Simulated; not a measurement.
Polymorphs of CsCl, each relaxed with DFT-LDA with PAW potentials:

A: CsCl type (Pm-3m)
a = b = c = 3.9694 Å, α = β = γ = 90.00°

```csv
atom,site,symmetry,x,y,z
Cs,1a,m-3m,0.0000,0.0000,0.0000
Cl,1b,m-3m,0.5000,0.5000,0.5000
```

B: rock salt (Fm-3m)
a = b = c = 6.737 Å, α = β = γ = 90.00°

```json
[
 {"atom": "Cs", "site": "4a", "symmetry": "m-3m", "x": "0.0000", "y": "0.0000", "z": "0.0000"},
 {"atom": "Cl", "site": "4b", "symmetry": "m-3m", "x": "0.5000", "y": "0.5000", "z": "0.5000"}
]
```

Put the candidates in order of energy per atom at 0 K, lowest first, for LDA.

A (+0 meV/atom), B (+29 meV/atom)

Give each one's gap.

A 4.99 eV; B 4.73 eV.

Not the usual ambient phase: B. All cells were relaxed under the symmetry of their starts (and spin orders); stability against distortions was not tested throughout. Scalar-relativistic: spin–orbit coupling is off unless named, which matters more the heavier the elements.

Energies hold the estimated change up to a 700 eV cutoff; steps of a few meV lie near the error of the meshes.

Potentials: the earlier of the program's two PAW sets. The files were generated under PBE; for other functionals the program regenerates the frozen cores, and for LDA and PBEsol the local potential too.
